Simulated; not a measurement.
## A decomposition energy, worked out: SnPb2O3

Method: DFT PBE, scalar-relativistic, plane waves, PAW. All cells share a 420 eV cutoff and Γ-centred k meshes spaced at most about 0.3 Å⁻¹ (2π included). No spin polarisation.

Energies over the elements count from the elements' standard structures at the same level (O₂ as a molecule), with no fitted energy shifts. The references include grey tin.

These are static total energies at zero pressure. Weakly bound directions are ill-defined at this level, which has no dispersion term (SnO P4/nmm). Spin–orbit coupling, which can matter for Pb, is left out.

A trial structure of SnPb2O3 (reached from: Li3SmBi2 type (P-3m1); relaxed: space group P-3m1 (No. 164), a = 3.689 Å, c = 9.023 Å) has a formation energy of -0.870 eV/atom. At its composition the lowest mixture among the elements and 15 reference phases computed alike (others may be missing) consists of these:

```tsv
phase	source	ΔE_f (eV/atom)
Pb (solid)	element	-0.007
SnO (P4/nmm)	COD	-1.261
SnPb2O4 (P4_2/mbc)	Materials Project	-1.355
```

The lowest database cell of Pb (-0.007) lies slightly below the reference, hence the non-zero entry.

Problem. Write the balanced decomposition and find its energy per atom, per formula unit and per mole of formula units.

Solution. Balancing Sn, Pb and O gives 3 SnPb2O3 → 2 Pb + SnO + 2 SnPb2O4. The left side holds 18 atoms, and the products take 2/18 (Pb), 2/18 (SnO) and 14/18 (SnPb2O4) of them. The mixture therefore lies at 2/18 × (-0.007) + 2/18 × (-1.261) + 14/18 × (-1.355) = -1.195 eV/atom. The reaction energy is -1.195 − (-0.870) = -0.325 eV/atom. Times 6 atoms that is -1.950 eV per SnPb2O3, and times 96.485 it is -188 kJ per mole of SnPb2O3. Decomposition is downhill, so the trial structure is unstable against this mixture.
